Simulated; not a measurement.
Sc (diamond, space group No. 227) at seven volumes, plane-wave PAW PBEsol, scaled uniformly. One row is withheld.

| V (Å³/atom) | P (GPa) |
|---|---|
| 27.877 | 1.56 |
| 28.796 | 1.14 |
| 29.715 | ? |
| 30.634 | 0.00 |
| 31.553 | -0.45 |
| 32.472 | -0.79 |
| 33.391 | -1.03 |

Task: Fit the shown pressures and predict the withheld one.

Result: P = (3/2)B₀(x^(7/2) − x^(5/2))[1 + (3/4)(B′ − 4)(x − 1)] with x = (V₀/V)^(2/3). Least squares on the six rows gives V₀ = 30.678 Å³/atom, B₀ = 14.6 GPa, B′ = 3.13. At V = 29.715, x = 1.0215 and P = 0.49 GPa. The run itself gave 0.57 GPa. The pressures do not follow this smooth form closely, and the k-mesh (11 × 11 × 11, 0.1 eV Gaussian smearing) was not checked for convergence at this level, so B₀ and B′ are rough.

Space group Fd-3m (diamond). The start of the workflow was typed in or built on a structure type; neither database checked (COD, Materials Project) lists it. It is not the phase usual at ambient conditions (space group No. 194). Symmetry was held in the PBEsol relaxation; of distortions, only those at the zone centre were tested, and three modes there came out slightly imaginary (7.9i cm⁻¹), so this hypothetical cell is not shown to be a minimum. No spin polarisation was allowed. The volume moved by -23 % from the start of the relaxation.

Potentials: the later of the program's two PAW sets.
